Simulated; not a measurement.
From formation energies to a reaction energy: Pd2Pt

Method: DFT PBE, scalar-relativistic, plane waves, PAW. All cells share a 420 eV cutoff and Γ-centred k meshes spaced at most about 0.3 Å⁻¹ (about 0.25 or finer for metals, 2π included). No spin polarisation.

Formation energies are uncorrected and refer to the elements' standard structures at the same level.

All energies are static (0 K, no zero-point motion). These runs have no spin–orbit coupling, which can matter for Pt.

A trial structure of Pd2Pt (reached from: NbCo2 type (Fd-3m); relaxed: space group Fd-3m (No. 227), a = 7.278 Å) has a formation energy of 0.313 eV/atom. At its composition the lowest mixture among the elements and 2 reference phases computed alike (others may be missing) consists of these:

| phase | source | ΔE_f (eV/atom) |
| --- | --- | --- |
| Pd (solid) | element | 0.000 |
| PdPt (R-3m) | Materials Project | -0.034 |

**Question.** Write the balanced decomposition and find its energy per atom, per formula unit and per mole of formula units.

**Answer.** Balancing Pd and Pt gives Pd2Pt → Pd + PdPt. The left side holds 3 atoms, and the products take 1/3 (Pd) and 2/3 (PdPt) of them. The mixture therefore lies at 1/3 × (0.000) + 2/3 × (-0.034) = -0.023 eV/atom. The reaction energy is -0.023 − (0.313) = -0.336 eV/atom. Times 3 atoms that is -1.008 eV per Pd2Pt, and times 96.485 it is -97 kJ per mole of Pd2Pt. Decomposition is downhill, so the trial structure is unstable against this mixture.
